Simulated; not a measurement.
The relaxed structure here is a generated cell of BAs: the first start was made by placing the elements on the sites of a structure type, and the end was not matched to a known phase here, so it may be hypothetical. Known forms of BAs include space group No. 216.

One stationary structure of BAs. Space group C2 (No. 5). All values below come from PBE (plane waves to 420 eV, PAW, scalar-relativistic).

```cif
data_As2B2
_chemical_formula_sum 'B2 As2'
_space_group_name_H-M_alt 'P 1'
_space_group_IT_number 1
_cell_length_a 4.12430
_cell_length_b 4.12430
_cell_length_c 3.31666
_cell_angle_alpha 94.049
_cell_angle_beta 94.049
_cell_angle_gamma 88.644
loop_
_space_group_symop_operation_xyz
  'x, y, z'
loop_
_atom_site_label
_atom_site_type_symbol
_atom_site_fract_x
_atom_site_fract_y
_atom_site_fract_z
_atom_site_occupancy
B1 B 0.96105 0.31699 0.62288 1
B2 B 0.68301 0.03895 0.37712 1
As1 As 0.37638 0.02762 0.84595 1
As2 As 0.97238 0.62362 0.15405 1
```

| Property | Value |
|---|---|
| Volume per atom | 14.03 Å³ |
| Band gap | no gap (metallic) |
| Density of states at the Fermi level | about 0.23 states/eV/atom (0.05 eV Fermi–Dirac broadening, 11×11×14 k-mesh) |
| Shortest distances | B–B 1.76 Å; As–B 2.08 Å; As–As 2.68 Å |
| k-mesh | 11×11×14 |

Band energies at high-symmetry points (eV from the Fermi level; labels of this space group; no spin-orbit coupling), from −5 eV up to 3.9 eV:

```json
[
 {"point": "Γ", "energies": "-3.91 -1.97 -1.81 0.31 1.61 2.91"},
 {"point": "C", "energies": "-1.86 -1.28 0.12 0.20 2.44 3.23"},
 {"point": "C2", "energies": "-1.86 -1.28 0.12 0.20 2.44 3.23"},
 {"point": "Y2", "energies": "-1.86 -1.28 0.12 0.21 2.43 3.23"},
 {"point": "M2", "energies": "-3.25 -2.68 2.99"},
 {"point": "D", "energies": "-3.16 -2.59 2.90"},
 {"point": "D2", "energies": "-3.16 -2.59 2.90"},
 {"point": "A", "energies": "-4.20 -3.12 -3.03 -2.22 -0.08 1.71 2.82"}
]
```

The calculation was run without spin polarisation, so magnetic order was not tested.

It was reached from a disturbed copy of a Pm-3m (No. 221) cell (CsCl type), against which it lies -1.07 eV/atom.
